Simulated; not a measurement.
Ta₂F₂N:
```
CELL_PARAMETERS angstrom
      2.87016     0.00000     0.00000
     -1.43508     2.48563     0.00000
      0.00000     0.00000    38.00000
ATOMIC_POSITIONS crystal
  F  0.33333 0.66667 0.42103
  Ta 0.66667 0.33333 0.46134
  N  0.00000 0.00000 0.50000
  Ta 0.33333 0.66667 0.53866
  F  0.66667 0.33333 0.57897
```
The layer is periodic in x and y and isolated along z.

Relaxed with PBE.

Decompose the optical modes at Γ and say which are infrared and Raman allowed.

Point group -3m: 2A1g + 2A2u + 2Eg + 2Eu. Infrared: A2u, Eu. Raman: A1g, Eg.

Assign frequencies (DFPT, PBE in a plane-wave PAW code).

Eg 84, A1g 145, Eu 195, Eg 210, Eu 391, A2u 464, A1g 467, A2u 591 cm⁻¹.

Space group P-3m1 (M2XT2 MXene (fcc sites)-type). The layer was typed in or built on a layer type; whether it exists free-standing was not checked. The PBE relaxation kept the symmetry of its start; whether a distortion lowers the energy is not shown. The workflow began spin-polarised and lost its moments. As this level gives no gap, phonon frequencies hold no LO–TO term and depend on the k-mesh and smearing (Fermi–Dirac, 0.1 eV here). Spin–orbit coupling is left out wherever it is not named.

Potentials: the later of the program's two PAW sets.
